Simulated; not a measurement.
Relaxed-ion elastic tensor of AlP in space group P6_222 (No. 180; Al on 3d, P on 3c) in GPa (Voigt order), PBEsol (plane waves, PAW); density 2.65 g/cm³, 18.19 Å³ per atom.

```
 157  55.6  66.2   0.0   0.0   0.0
55.6   157  66.2   0.0   0.0   0.0
66.2  66.2   182   0.0   0.0   0.0
 0.0   0.0   0.0  50.0   0.0   0.0
 0.0   0.0   0.0   0.0  50.0   0.0
 0.0   0.0   0.0   0.0   0.0  50.8
```

### Question
Is the crystal mechanically stable?

### Answer
Yes: the smallest eigenvalue of C is 50.0 GPa.

### Question
Work out the Voigt, Reuss and Hill averages.

### Answer
K_V = 96.9, K_R = 96.0, K_H = 96.4; G_V = 50.7, G_R = 50.6, G_H = 50.6 GPa.

### Question
Give Young's modulus, Poisson's ratio, Pugh's ratio and the universal anisotropy index.

### Answer
E = 9KG/(3K + G) = 129 GPa; ν = 0.28; K/G = 1.90 (ductile by the Pugh limit of 1.75); A_U = 5G_V/G_R + K_V/K_R − 6 = 0.02.

### Question
Estimate the sound speeds and the Debye temperature.

### Answer
v_l = √((K + 4G/3)/ρ) = 7870 m/s, v_t = √(G/ρ) = 4380 m/s, mean 4870 m/s; Θ = (h/k)(3n/4πV)^(1/3) v_m = 552 K.

### Question
How much does each axis shrink under pressure?

### Answer
Linear compressibilities β_i = Σ_j S_ij (j = 1 to 3): x 3.9, y 3.9, z 2.7 per TPa.

The start of the workflow was typed in or built on a structure type; neither database checked (COD, Materials Project) lists it. It is not the phase usual at ambient conditions (space group No. 216). The PBEsol relaxation kept the symmetry of its start; of distortions, only those at the zone centre were tested.

Potentials: the earlier of the program's two PAW sets. The files were generated under PBE; for other functionals the program regenerates the frozen cores, and for LDA and PBEsol the local potential too.
